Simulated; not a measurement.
MgSnN$_{2}$:
```cif
data_Mg4N8Sn4
_chemical_formula_sum 'Mg4 Sn4 N8'
_space_group_name_H-M_alt 'Pna21'
_space_group_IT_number 33
_space_group_name_Hall 'P 2c -2n'
_cell_length_a 5.85950
_cell_length_b 6.81517
_cell_length_c 5.42678
_cell_angle_alpha 90.000
_cell_angle_beta 90.000
_cell_angle_gamma 90.000
loop_
_atom_site_label
_atom_site_type_symbol
_atom_site_symmetry_multiplicity
_atom_site_Wyckoff_symbol
_atom_site_fract_x
_atom_site_fract_y
_atom_site_fract_z
_atom_site_occupancy
Mg1 Mg 4 a 0.41704 0.12456 0.49306 1
Sn1 Sn 4 a 0.08393 0.12569 0.99572 1
N1 N 4 a 0.07928 0.12254 0.37567 1
N2 N 4 a 0.08435 0.62705 0.37656 1
```

Relaxed at zero pressure with LDA in a plane-wave PAW code.

### Question
The volume is raised by 6 % and shape and atoms relax at that volume. What pressure results, and how do the axes share the change?

### Answer
-7.0 GPa; a 1.8 %, b 2.0 %, c 2.2 %; the energy rises by 19 meV/atom.

### Question
The gap sampled on the k-mesh is 1.26 eV before. And after?

### Answer
1.04 eV.

### Question
Give the new structure.

### Answer

Space group Pna2₁ (No. 33); a = 5.9634 Å, b = 6.9484 Å, c = 5.5437 Å, α = 90.00°, β = 90.00°, γ = 90.00°

```json
[
 {"atom": "Mg", "site": "4a", "symmetry": "1", "x": "0.4164", "y": "0.1246", "z": "0.4934"},
 {"atom": "Sn", "site": "4a", "symmetry": "1", "x": "0.0822", "y": "0.1257", "z": "0.9961"},
 {"atom": "N", "site": "4a", "symmetry": "1", "x": "0.0774", "y": "0.1210", "z": "0.3729"},
 {"atom": "N", "site": "4a", "symmetry": "1", "x": "0.0869", "y": "0.6288", "z": "0.3786"}
]
```

The phase is kept; no other phase was compared at this pressure.

Space group Pna2_1. The cell was relaxed with LDA under the symmetry of its start. Scalar-relativistic: spin–orbit coupling is off unless named, which matters more the heavier the elements.

Potentials: the later of the program's two PAW sets.
